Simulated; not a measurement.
Input file of a DFT run on KAcTe2 with the program:

```yaml
crystal:
  lattice:
    - [2.3897036117, 1.3796960235, 8.096754007]
    - [-2.3897036117, 1.3796960235, 8.096754007]
    - [0.0, -2.759392047, 8.096754007]
  atoms:
    - { symbol: K, position: [0.5, 0.5, 0.5] }
    - { symbol: Ac, position: [0.0, 0.0, 0.0] }
    - { symbol: Te, position: [0.2581853447, 0.2581853447, 0.2581853447] }
    - { symbol: Te, position: [0.7418146553, 0.7418146553, 0.7418146553] }
basis:
  ecutwfc: 600
  ecutrho_ratio: 5
kpoints:
  mp_grid: { grid: [6, 6, 6] }
hamiltonian:
  xc: pbesol
scf:
  occupations: { method: gaussian, width: 0.05 }
output:
  forces: true
  stress: true
  eigenvalues: true
relax:
  f_tol: 0.01
  max_steps: 40
  cell: { stress_tol: 0.1, fix: [volume] }
```

Launched as:
```sh
dft run input.yaml --threads 4 --pin off --max-ram 4096MiB --backend cpu --events-out ev --progress --plain --runs-dir out
```

The start was a prototype's sites filled with these elements, not a measured cell.

**Question.** What will the run give?

**Answer.** Energy lowered by 0.0 meV/atom, pressure 0.0 GPa, gap on the mesh 1.74 eV (PBEsol, scalar-relativistic).

Output, machine lines left out:

```
Pseudopotentials: kind: paw
Pseudopotential: K, paw, valence charge 9, recommended cutoff 420 eV (normal), K.paw
Pseudopotential: Ac, paw, valence charge 21, recommended cutoff 590 eV (normal), Ac.paw
Pseudopotential: Te, paw, valence charge 16, recommended cutoff 420 eV (normal), Te.paw
Crystal: 4 atoms, lattice volume = 160.173 Å³
Basis set: ecut = 600 eV, 5367 PW (Γ), FFT grids on a1−a3, a2−a3, a3, exchange–correlation on 90×90×160 points (8 copies of the dense FFT grid, shifted against one another)
Bands: 38, of which v1, the nominal top of the filled ones, is band 31 counted from 1 (30 counted from 0)
Symmetry: 12 space group operations
Space group: R-3m (ITA 166), of the structure as read, at distance tolerance 5.4e-5 Å
k-points: 32 of 216
Initial density: superposition of atomic densities (chi_scale 0.1, normalization cell, long waves kept (reshape's long-wave potential 0.00 eV rms))
Initial wavefunctions: pseudopotential atomic-orbital guess
Functional: x = pbesol(κ = 0.804, μ = 0.12346), c = pbesol(β = 0.046)
```

```
SCF iter   1: F=—  HF=-31184.863749 eV  |F-HF|=—  |Δ(HF+E_count)|=         —  Δρ=3.83e-2  dr2=5.20e0  ethr=3.10e-3  ⟨swp⟩=16.2  Hψ=7554  notcnv=0  defer=1
SCF iter   2: F=—  HF=-31183.403837 eV  |F-HF|=—  |Δ(HF+E_count)|=    1.46e0  Δρ=1.44e-2  dr2=5.09e-1  ethr=3.10e-3  ⟨swp⟩=5.6  Hψ=3008  notcnv=0  defer=66
SCF iter   3: F=—  HF=-31183.241934 eV  |F-HF|=—  |Δ(HF+E_count)|=   1.62e-1  Δρ=5.67e-3  dr2=6.86e-2  ethr=8.21e-4  ⟨swp⟩=4.0  Hψ=1987  notcnv=0  defer=66
SCF iter   4: F=—  HF=-31183.231011 eV  |F-HF|=—  |Δ(HF+E_count)|=   1.09e-2  Δρ=1.22e-3  dr2=4.83e-3  ethr=1.11e-4  ⟨swp⟩=3.5  Hψ=1993  notcnv=0  defer=66
SCF iter   5: F=—  HF=-31183.232074 eV  |F-HF|=—  |Δ(HF+E_count)|=   1.06e-3  Δρ=4.21e-4  dr2=4.36e-4  ethr=7.80e-6  ⟨swp⟩=2.8  Hψ=1932  notcnv=0  defer=66
SCF iter   6: F=—  HF=-31183.232318 eV  |F-HF|=—  |Δ(HF+E_count)|=   2.44e-4  Δρ=1.28e-4  dr2=3.66e-5  ethr=7.04e-7  ⟨swp⟩=2.0  Hψ=2002  notcnv=0  defer=66
SCF iter   7: F=—  HF=-31183.232421 eV  |F-HF|=—  |Δ(HF+E_count)|=   1.03e-4  Δρ=3.99e-5  dr2=5.41e-6  ethr=5.91e-8  ⟨swp⟩=2.0  Hψ=2037  notcnv=0  defer=66
SCF iter   8: F=—  HF=-31183.232426 eV  |F-HF|=—  |Δ(HF+E_count)|=   5.19e-6  Δρ=1.08e-5  dr2=3.15e-7  ethr=8.73e-9  ⟨swp⟩=2.2  Hψ=1661  notcnv=0  defer=66
SCF iter   9: F=-31183.232427 eV  HF=-31183.232427 eV  |F-HF|=9.74e-9  |Δ(HF+E_count)|=   2.56e-7  Δρ=3.22e-6  dr2=2.59e-8  ethr=1.61e-10  ⟨swp⟩=19.0  Hψ=7441  notcnv=0
SCF 1 converged in 9 iterations: F = -31183.232427 eV  dr2 = 2.59e-8
...
SCF 2 converged in 5 iterations: F = -31183.232462 eV  dr2 = 3.92e-9
...
SCF iter   2: F=—  HF=-31183.232462 eV  |F-HF|=—  |Δ(HF+E_count)|=   8.59e-5  Δρ=9.73e-7  dr2=1.81e-9  ethr=6.16e-12  ⟨swp⟩=4.8  Hψ=4243  notcnv=0
SCF iter   3: F=—  HF=-31183.232462 eV  |F-HF|=—  |Δ(HF+E_count)|=  5.13e-10  Δρ=4.19e-7  dr2=4.16e-10  ethr=2.92e-12  ⟨swp⟩=2.0  Hψ=2043  notcnv=0
SCF iter   4: F=-31183.232462 eV  HF=-31183.232462 eV  |F-HF|=2.55e-11  |Δ(HF+E_count)|=  2.98e-10  Δρ=1.66e-7  dr2=5.54e-11  ethr=1.00e-12  ⟨swp⟩=9.8  Hψ=5650  notcnv=0
SCF 3 converged in 4 iterations: F = -31183.232462 eV  dr2 = 5.54e-11
```

```
SCF converged after 4 iterations
Free energy (F): -31183.232462 eV
E sigma→0 (E₀):  -31183.232462 eV
Fermi energy:    7.499677 eV
--- Per-component energies (eV) ---
  E_band       = -1363.712095
  E_kinetic    = 1013.666310
  E_local      = -7667.149498  (includes V_loc(G=0)·N_el)
  E_nonlocal   = 32.841727
  E_hartree    = 3541.699217
  E_xc         = -994.838865
  E_vxc        = -596.961552  (∫ρ·V_xc dr)
  E_paw        = -21411.529232  (= ΣΔE_a)
  E_vpaw       = -1229.508500  (= ΣTr[D̂ρ^β])
  E_aug_tail   = 0.000715  (compensation charges beyond the density's cutoff)
  E_ewald      = -5699.018162
  E_core_change = 1.095324  (= ΣΔE_core)
  E_smearing   =  0.000000  (= −TS)
--- Forces (eV/Å), atoms counted from 1 ---
  atom   1  K      0.00000000     0.00000000     0.00000000
  atom   2  Ac     0.00000000     0.00000000     0.00000000
  atom   3  Te     0.00000000     0.00000000    -0.00735550
  atom   4  Te     0.00000000     0.00000000     0.00735550
--- Stress (GPa, compression-positive) ---
       -0.003561       0.000000       0.000000
        0.000000      -0.003561       0.000000
        0.000000       0.000000       0.000370
  P = ⅓ Tr σ = -0.0023 GPa (-0.023 kbar)
--- Band table (eV; the first three rows and the last of 32) ---
  k-point 0: bands = ["-66.9586", "-66.9543", "-66.9543", "-66.9401", "-66.9401", "-28.2992", "-28.2992", "-28.2990", "-28.2990", "-28.2883", "-28.2882", "-28.2878", "-28.2878", "-28.2875", "-28.2875", "-27.8150", "-22.5948", "-7.7347", "-7.4532", "-7.4532", "-6.1921", "-6.1585", "-6.1585", "-3.1613", "-2.3407", "4.1165", "5.3647", "5.3647", "6.4575", "6.6281", "6.6281", "9.4827", "9.5087", "9.5087", "9.7848", "10.6514", "11.3204", "11.3204"]
  k-point 1: bands = ["-66.9585", "-66.9543", "-66.9543", "-66.9401", "-66.9401", "-28.3017", "-28.2992", "-28.2990", "-28.2990", "-28.2883", "-28.2882", "-28.2877", "-28.2877", "-28.2875", "-28.2874", "-27.8107", "-22.5941", "-7.7003", "-7.5531", "-7.4689", "-6.1873", "-6.1779", "-6.1619", "-2.9725", "-2.4333", "4.3707", "5.2287", "5.4388", "5.7981", "6.4357", "6.4920", "9.2250", "9.8974", "9.9520", "10.3700", "10.7025", "11.3305", "11.5262"]
  k-point 2: bands = ["-66.9585", "-66.9543", "-66.9543", "-66.9401", "-66.9401", "-28.3067", "-28.2992", "-28.2991", "-28.2989", "-28.2882", "-28.2881", "-28.2877", "-28.2876", "-28.2875", "-28.2873", "-27.8022", "-22.5928", "-7.7454", "-7.6185", "-7.5001", "-6.2170", "-6.1750", "-6.1688", "-2.7398", "-2.4736", "4.5310", "4.9782", "5.4438", "5.5095", "6.1378", "6.2281", "8.9064", "10.4477", "10.5961", "10.7445", "11.1948", "11.7759", "11.7906"]
  k-point 31: bands = ["-66.9586", "-66.9543", "-66.9543", "-66.9401", "-66.9401", "-28.2992", "-28.2992", "-28.2990", "-28.2990", "-28.2883", "-28.2882", "-28.2877", "-28.2877", "-28.2875", "-28.2875", "-27.8150", "-22.5948", "-7.7304", "-7.4532", "-7.4532", "-6.2081", "-6.1585", "-6.1585", "-3.0357", "-2.4755", "4.6341", "5.4379", "5.4379", "5.5103", "6.4788", "6.4788", "9.4859", "9.5880", "9.5880", "10.3827", "11.5500", "11.5781", "11.8422"]
--- Relaxed structure (2 steps of the walk, 2 accepted, 1 SCFs on fresh bases) ---
  F+E_penalty+E_count = -31183.23246229 eV   max|allowed force component| = 7.356e-3 eV/Å   (the final SCF, on the basis selected at the relaxed cell)
  cell:  # Å, volume = 160.1731 Å³
    - [2.39027, 1.38002, 8.09292]
    - [-2.39027, 1.38002, 8.09292]
    - [0.00000, -2.76005, 8.09292]
  atoms:
    - { symbol: K, position: [0.50000, 0.50000, 0.50000] }
    - { symbol: Ac, position: [0.00000, 0.00000, 0.00000] }
    - { symbol: Te, position: [0.25837, 0.25837, 0.25837] }
    - { symbol: Te, position: [0.74163, 0.74163, 0.74163] }
```

Cost: 19 s on 4 threads of Intel(R) Xeon(R) Platinum 8259CL CPU @ 2.50GHz (Skylake/Cascade Lake), on a shared host, peak memory 1.1 GiB.

Kohn–Sham gaps of semilocal functionals lie under measured ones, often by a third or more. Spin–orbit coupling, which matters for such heavy elements, is left out.
